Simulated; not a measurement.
The calculation used an electronic-structure code, DFT PBE, scalar-relativistic, plane waves, PAW. Settings: cutoff 420 eV, Γ-centred meshes spaced at most about 0.3 Å⁻¹ (2π included), Gaussian smearing. No spin polarisation.

These are static total energies at zero pressure.

Two relaxed structures of MoW₃S₈:

A. Space group P-6m2 (No. 187), hexagonal, a = 3.187 Å, c = 29.655 Å. Around Mo lie 6 S at 2.41 Å; W on a site of symmetry -6m2 is surrounded by 6 S at 2.42 Å; W on a site of symmetry 3m has 6 S at 2.42 Å; S on its first site has 3 W at 2.42 Å; around S on its second site lie 3 W at 2.42 Å; 2 more sites not described.

B. Space group P-6m2 (No. 187), hexagonal, a = 3.187 Å, c = 30.285 Å. Around Mo lie 6 S at 2.41 Å; W on a site of symmetry 3m has 6 S at 2.42 Å; around W on a site of symmetry -6m2 lie 6 S at 2.42 Å; S on its first site has 3 W at 2.42 Å; S on its second site has 3 W at 2.42 Å; 2 more sites not described.

Question: Which is lower in energy, and by how much?

Answer: They are level within the accuracy (under 1 meV/atom apart). A has space group P-6m2 (No. 187), 21.7 Å³/atom and a gap of 1.27 eV on its mesh; B has space group P-6m2 (No. 187), 22.2 Å³/atom and a gap of 1.30 eV. Both come from invented guesses. Shaken at random and relaxed again, B came back. Checks on A: no imaginary mode on a 3×3×1 q mesh. Checks on B: no imaginary mode on a 3×3×1 q mesh.

No dispersion correction is applied, so the spacing and binding between layers, chains or molecules are poorly described (P-6m2 at 21.7 Å³/atom, P-6m2 at 22.2 Å³/atom), and this can change margins and order among such cells. Spin–orbit coupling, which can matter for W, is left out. Kohn–Sham gaps at this level usually fall short of measured ones.
